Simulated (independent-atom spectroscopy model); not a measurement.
X-ray reflectivity of TiN / Si

Simulated: specular X-ray reflectivity by Parratt recursion with Névot-Croce roughness and Henke factors; no beam divergence or background; θ is the grazing angle of incidence, not 2θ. Photon energy 8047.8 eV; layers from the top.

| layer | density (g/cm³) | thickness (nm) | roughness of its top (nm) |
| --- | --- | --- | --- |
| TiN | 4.46 | 39 | 0.79 |
| Si | 2.33 | substrate | 0.21 |

(θ (°), log₁₀ R): (0.080, -0.02), (0.110, -0.02), (0.140, -0.03), (0.170, -0.04), (0.200, -0.05), (0.230, -0.07), (0.260, -0.10), (0.290, -0.21), (0.320, -0.84), (0.350, -0.90), (0.380, -1.55), (0.410, -1.29), (0.440, -1.86), (0.470, -1.91), (0.500, -1.76), (0.530, -2.37), (0.560, -2.39), (0.590, -2.13), (0.620, -2.58), (0.650, -3.00), (0.680, -2.49), (0.710, -2.68), (0.740, -3.56), (0.770, -2.95), (0.800, -2.82), (0.830, -3.41), (0.860, -3.67), (0.890, -3.10), (0.920, -3.28), (0.950, -4.41), (0.980, -3.60), (1.010, -3.37), (1.040, -3.87), (1.070, -4.65), (1.100, -3.68), (1.130, -3.72), (1.160, -4.69), (1.190, -4.36), (1.220, -3.86), (1.250, -4.14), (1.280, -7.07), (1.310, -4.31), (1.340, -4.11), (1.370, -4.65), (1.400, -5.39), (1.430, -4.38), (1.460, -4.41), (1.490, -5.25), (1.520, -5.03), (1.550, -4.53), (1.580, -4.74), (1.610, -5.67), (1.640, -4.96), (1.670, -4.73), (1.700, -5.09), (1.730, -5.59), (1.760, -5.00), (1.790, -4.95), (1.820, -5.40), (1.850, -5.47)

The reflectivity stays below one half from 0.32° on. Away from its ends the grid shows 14 minima deeper than 0.02 in log₁₀ R, and log₁₀ R is -5.5 at 1.85°. Above the critical angle this step would barely resolve the fastest fringes.
